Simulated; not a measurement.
ZrO₂ in space group Pnma (No. 62; Zr on 4c, O on 4c, O on 4c) under volume change, LDA in a plane-wave PAW code, shape and atoms relaxed at each volume.

```csv
V (Å³/atom),E − E(relaxed) (meV/atom),P (GPa),gap on the k-mesh (eV)
10.450,59.7,19.81,4.29
10.795,25.1,12.35,4.28
11.140,6.0,5.68,4.23
11.484,0.0,-0.02,4.17
11.829,5.4,-4.85,4.12
12.173,20.4,-8.94,4.08
12.518,43.3,-12.35,4.02
```

Question: What does a third-order Birch–Murnaghan fit give for V₀, B₀ and B′?

Answer: V₀ = 11.49 Å³/atom, B₀ = 173 GPa, B′ = 4.2.

Question: How does the gap respond to pressure on average, by a straight-line fit of the gap against ln V over all seven volumes?

Answer: dE_g/d ln V ≈ -1.6 eV, so dE_g/dP = −(dE_g/d ln V)/B₀ ≈ 9.1 meV/GPa (for the gap sampled on this mesh). The gap flattens under strong compression, so the slope right at equilibrium is somewhat steeper than this average.

The first step of the workflow began from a Materials Project structure, measured or hypothetical; the Crystallography Open Database copy checked does not list it. It is not the phase usual at ambient conditions (space group No. 14), nor the much denser cotunnite-type high-pressure phase, which shares the space group Pnma. The cell was relaxed with LDA under the symmetry of its start; whether a distortion lowers the energy is not shown. The run is not spin-polarised. Scalar-relativistic: spin–orbit coupling is off unless named, which matters more the heavier the elements.

Potentials: the later of the program's two PAW sets.
